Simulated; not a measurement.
Input and command of a calculation (plane waves; scalar-relativistic PAW potentials unless the input names others):

```yaml
crystal:
  lattice:
    - [3.4200876845, 0.0, 0.0]
    - [0.0, 3.4200876845, 0.0]
    - [0.0, 0.0, 3.4200876845]
  atoms:
    - { symbol: Ta, position: [0.5, 0.5, 0.5] }
    - { symbol: Te, position: [0.0, 0.0, 0.0] }
basis:
  ecutwfc: 420
kpoints:
  mp_grid: { grid: [16, 16, 16] }
hamiltonian:
  xc: pbe
  pseudopotentials: { kind: nc }
scf:
  occupations: { method: gaussian, width: 0.1 }
  max_iter: 50
output:
  forces: true
  eigenvalues: true
  stress: true
magnetization:
  spin_polarized: true
  spin_orbit: true
```

```bash
dft run input.yaml --threads 1 --pin off --max-ram 2560MiB --backend cpu --events-out ev --progress --plain --runs-dir out
```

Task: Will this input run?

Result: The program refuses it, because of spin-orbit coupling on scalar files and without noncollinear: true (magnetization: not typed → {"spin_polarized": true, "spin_orbit": true}; hamiltonian.pseudopotentials: not typed → {"kind": "nc"}). Without those keys it is accepted.

Abridged log:
```
Error: 2 input errors — fix all and re-run
  1. inconsistent input (magnetization.spin_orbit, magnetization.noncollinear): true requires noncollinear: true — spin–orbit coupling acts on 2-spinor wavefunctions; set both flags
  2. inconsistent input (magnetization.spin_orbit, hamiltonian.pseudopotentials.kind): true requires a fully-relativistic hamiltonian.pseudopotentials.kind (nc_fr or paw_fr), or kind: all_electron without datasets and paw, which then solves Dirac's equation on LAPW. paw_fr resolves this project's PAW files (source: dft) by j as it reads them
```